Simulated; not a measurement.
With r²SCAN in a plane-wave PAW code, LiGaO₂ in the trigonal phase (R-3m; Ga on 3a, Li on 3b, O on 6c) relaxes to a = 2.908 Å, c = 14.407 Å. Ga has 6 nearest neighbours from 2.00 Å (octahedral); Li has 6 nearest neighbours from 2.14 Å (octahedral); O has 6 nearest neighbours from 2.00 Å (octahedral). Against the elements it lies at -2.16 eV/atom, with no fitted shifts.

It is gapped at this level: 4.88 eV (indirect). The electron mass is 0.37, 0.37, 0.56 mₑ (principal values). The hole mass is 0.71, 2.6, 7.3 mₑ (principal values).

An equation-of-state fit gives a bulk modulus of 135 GPa. The relaxed-ion elastic constants in GPa are C11 = 361, C12 = 104, C13 = 41.3, C14 = -26.2, C33 = 226, C44 = 56.0. The elastic constants imply a Debye temperature near 661 K.

A made-up cell: these elements were put on the sites of a structure type; the Crystallography Open Database copy checked does not list it. COD files the formula under space group No. 33. Its standing as an ambient phase is unchecked. The r²SCAN relaxation kept the symmetry of its start; whether a distortion lowers the energy is not shown. The references are the lowest solids computed at this level, not always the standard phases (solids in place of the gases). Scalar-relativistic: spin–orbit coupling is off unless named, which matters more the heavier the elements.

Potentials: the later of the program's two PAW sets.
